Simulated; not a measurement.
# RaAlGe (space group P-6m2, from a cell of BaAlGe)

Computed with an electronic-structure code (plane waves, PAW, 600 eV cutoff): PBEsol, scalar-relativistic, no spin polarisation, 8×8×6 k-mesh, Gaussian smearing of 0.05 eV. The datasets are the program's generated set soft_2.

```
Al Ra Ge
1.0
     4.36295    0.00000    0.00000
    -2.18148    3.77843    0.00000
     0.00000    0.00000    5.32957
Al Ra Ge
1 1 1
Direct
  0.66667 0.33333 0.50000
  0.00000 0.00000 0.00000
  0.33333 0.66667 0.50000
```

The start was a prototype's sites filled with these elements, not a measured cell.

The cell is relaxed to zero pressure at this level.

The cell has space group P-6m2 (read at 0.01 Å). In it the stress is -0.04, -0.04, -0.10, 0.00, 0.00, 0.00 GPa and the largest force component 0.000 eV/Å. Each change below starts from this cell, without further relaxation. Stress is in GPa, positive in compression, in the order xx, yy, zz, yz, xz, xy; energies are counted from the cell above and are free energies with the smearing's entropy, which match forces and stress in a metal.

**Question.** One atom was moved along a Cartesian axis, and these forces appeared. Which atom, and about how far?
```tsv
atom	Fx (eV/Å)	Fy	Fz
Al1	0.000	0.648	0.000
Ra2	0.000	0.080	0.000
Ge3	0.000	-0.728	0.000
```

**Answer.** Atom 3 (Ge) is moved by 0.08 Å along y; the energy changes by 28.2 meV per cell.

**Question.** What stress follows from an engineering strain of -1 % in zz, atoms carried along?

**Answer.** 0.20, 0.20, 0.66, 0.00, 0.00, 0.00 GPa; the energy changes by 1.5 meV per cell.
The change of the stress over the strain gives a clamped-atom stiffness of about 76 GPa for this component, a secant value that lies under the elastic constant in tension and over it in compression, by several per cent for each per cent of strain.
In a harmonic crystal the energy would rise by V(½Cε² − σ₀ε), with σ₀ the stress of the unstrained cell, = 1.5 meV, which matches.

Scalar-relativistic only: spin–orbit splittings of the heavy atoms' levels are missing. The cell is a metal with an odd number of electrons, and spin polarisation wasn't tried.

Timing: 3 timed runs behind this (PBEsol single point; inputs of 3 atoms) took 5.8 to 24 s of wall time each, on 4 threads (processor not recorded). The program was a development build.
